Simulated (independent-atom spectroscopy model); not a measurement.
**Mg₃Pd₅: microprobe k-ratios**

Material: Mg₃Pd₅, density 8.175 g/cm³ (from a DFT-relaxed cell). k-ratios are calculated against notional pure-element standards by Monte Carlo with 8000 tracks; absorption is included, secondary fluorescence is not, and H to Be give no line.

Beam 10 keV at normal incidence, take-off angle 52.5°.

```csv
line,mass share (%),k-ratio,k / mass fraction,escaping fraction,mean depth (nm)
Mg Kα,12.1,0.114,0.95,0.70,110
Pd Lα,87.9,0.838,0.95,0.95,95
```

Run: 0.35 s of CPU time on 1 thread of Intel(R) Xeon(R) Processor @ 2.60GHz (shared host), peak memory 0.87 GiB. The time includes the standards where they had not yet been cached.
